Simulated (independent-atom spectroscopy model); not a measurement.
# X-ray reflectivity of WS₂ / La / SiO₂

Model calculation of the specular X-ray reflectivity by Parratt recursion with Névot-Croce roughness and Henke factors; no beam divergence or background; θ is the grazing angle of incidence, not 2θ. Photon energy 17479.3 eV; layers from the top.

```csv
layer,density (g/cm³),thickness (nm),roughness of its top (nm)
WS₂,7.21,6.71,0.9
La,5.82,11,0.74
SiO₂,2.2,substrate,0.39
```

(θ (°), log₁₀ R): (0.080, -0.03), (0.110, -0.06), (0.140, -0.14), (0.170, -0.60), (0.200, -1.12), (0.230, -1.18), (0.260, -1.84), (0.290, -2.58), (0.320, -2.32), (0.350, -2.83), (0.380, -3.87), (0.410, -2.88), (0.440, -2.97), (0.470, -3.76), (0.500, -3.89), (0.530, -3.48), (0.560, -3.75), (0.590, -4.91), (0.620, -4.50), (0.650, -4.29), (0.680, -4.85), (0.710, -5.23), (0.740, -4.59), (0.770, -4.64), (0.800, -5.18), (0.830, -5.60), (0.860, -5.22), (0.890, -5.27), (0.920, -5.52), (0.950, -5.56), (0.980, -5.57), (1.010, -5.78), (1.040, -5.98), (1.070, -5.93), (1.100, -5.93), (1.130, -6.07), (1.160, -6.23), (1.190, -6.31), (1.220, -6.38), (1.250, -6.47)

The reflectivity stays below one half from 0.17° on. Away from its ends the grid shows 7 minima deeper than 0.02 in log₁₀ R, and log₁₀ R is -6.5 at 1.25°. Above the critical angle this step would barely resolve the fastest fringes.
